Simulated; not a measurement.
TiH2:
```
CELL_PARAMETERS angstrom
     -1.60234     1.60234     2.09951
      1.60234    -1.60234     2.09951
      1.60234     1.60234    -2.09951
ATOMIC_POSITIONS crystal
  H  0.75000 0.25000 0.50000
  H  0.25000 0.75000 0.50000
  Ti 0.00000 0.00000 0.00000
```

Relaxed with PBE. Special points in fractions of this cell's reciprocal vectors: Γ (0.000, 0.000, 0.000); X (0.000, 0.000, 0.500); P (0.250, 0.250, 0.250); N (0.000, 0.500, 0.000); M (0.500, 0.500, -0.500); S (0.396, 0.604, -0.396); S0 (-0.396, 0.396, 0.396); R (-0.291, 0.291, 0.500); G (0.500, 0.500, -0.291).

List the band energies nearest the Fermi level at these points for DFT-PBE with PAW potentials.

In eV from the Fermi level; about four levels below and three above (degenerate sets whole), none deeper than 8.9 eV; points with the same levels are listed once.

```csv
k,below,above
Γ,-0.38 -0.38,0.00 0.55 1.19
X,-5.72 -5.59 -3.06,2.20 2.35 2.59
P,-5.71 -5.71 -2.01,1.21 2.20 4.02 4.02
N,-7.33 -5.19 -0.45,0.15 2.16 2.41
M,-6.41 -4.54 -2.95,2.37 2.43 2.43
S,-6.36 -4.77 -2.45,1.62 2.14 3.31
R,-6.15 -5.03 -2.19,0.98 2.49 3.59
```

Space group I4/mmm. The workflow started from an entry of the Crystallography Open Database (COD), which files this formula under 2 space groups. Its standing as an ambient phase is unchecked. The PBE relaxation kept the symmetry of its start; whether a distortion lowers the energy is not shown. No spin polarisation was allowed.

Potentials: the later of the program's two PAW sets.
